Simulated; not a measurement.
Hf$_{2}$CO$_{2}$:
```
CELL_PARAMETERS angstrom
      3.27420     0.00000     0.00000
     -1.63710     2.83554     0.00000
      0.00000     0.00000    36.00000
ATOMIC_POSITIONS crystal
  O  0.33333 0.66667 0.43574
  Hf 0.66667 0.33333 0.46169
  C  0.00000 0.00000 0.50000
  Hf 0.33333 0.66667 0.53831
  O  0.66667 0.33333 0.56426
```
Free-standing layer in the xy plane with vacuum along z and no interaction between images.

Relaxed with PBE.

Problem. All from plane-wave PAW PBE, unless another level is named. Give the electron effective mass, in the valley at M = (0, 1/2, 0), in fractions of the reciprocal vectors.

Solution. 0.25 along x, 2.1 along y (mₑ).

Problem. And the hole effective mass, in the valley at Γ?

Solution. band 1: 0.43 mₑ; band 2: 0.18 mₑ.

Problem. Predict the gap with spin–orbit coupling.

Solution. 0.95 eV.

Space group P-3m1 (M2XT2 MXene (fcc sites)-type). The layer was typed in or built on a layer type; whether it exists free-standing was not checked. The PBE relaxation kept the symmetry of its start; whether a distortion lowers the energy is not shown. The run is not spin-polarised. Spin–orbit coupling is left out wherever it is not named.

Potentials: the later of the program's two PAW sets.
